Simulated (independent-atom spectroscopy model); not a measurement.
Model calculation of the refractive index n = 1 − δ + i β from Henke atomic scattering factors, independent atoms; the tables cover 30 eV to 30 keV.

The intended calculation: NdGe₂Rh₂, density 9.203 g/cm³, photon energy 17479.3 eV.

**Question.** This was typed. What does the program do?

```yaml
formula: NdGe2Rh2
density: 9203   # g/cm3
photon_energy: 17479.3   # eV
```

**Answer.** It runs and returns δ = 5.355e-03, β = 2.203e-04. The density was typed in kg/m³, 1000 times too large, and δ and β scale with it. The sound input gives δ = 5.355e-06 and β = 2.203e-07.
